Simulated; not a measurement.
AlH$_{3}$ in space group R-3c (No. 167; Al on 6b, H on 18e) at seven volumes, plane-wave PAW r²SCAN, shape and atoms relaxed at each. One row is withheld.

```json
[
 {"V (Å³/atom)": "7.587", "P (GPa)": "4.20", "gap on the k-mesh (eV)": "3.59"},
 {"V (Å³/atom)": "7.837", "P (GPa)": "2.55", "gap on the k-mesh (eV)": "3.43"},
 {"V (Å³/atom)": "8.087", "P (GPa)": "?", "gap on the k-mesh (eV)": "?"},
 {"V (Å³/atom)": "8.337", "P (GPa)": "0.01", "gap on the k-mesh (eV)": "3.03"},
 {"V (Å³/atom)": "8.587", "P (GPa)": "-0.93", "gap on the k-mesh (eV)": "2.79"},
 {"V (Å³/atom)": "8.837", "P (GPa)": "-1.72", "gap on the k-mesh (eV)": "2.52"},
 {"V (Å³/atom)": "9.088", "P (GPa)": "-2.36", "gap on the k-mesh (eV)": "2.26"}
]
```

Fit the shown pressures and predict the withheld one.

P = (3/2)B₀(x^(7/2) − x^(5/2))[1 + (3/4)(B′ − 4)(x − 1)] with x = (V₀/V)^(2/3). Least squares on the six rows gives V₀ = 8.341 Å³/atom, B₀ = 34.6 GPa, B′ = 5.28. At V = 8.087, x = 1.0208 and P = 1.16 GPa. The run itself gave 1.17 GPa.

Do the same for the gap.

A parabola in y = ln(V/V₀) gives E_g = 3.02 + (-7.6)y + (-16)y² eV; at y = -0.0309 that is 3.24 eV. The run gave 3.24 eV.

The workflow started from a Materials Project entry (that database holds measured and hypothetical structures alike); the Crystallography Open Database files this formula in space group No. 167, but the cells were not matched. Its standing as an ambient phase is unchecked. The cell was relaxed with r²SCAN under the symmetry of its start; phonons on a q-mesh show no instability.

Potentials: the later of the program's two PAW sets.
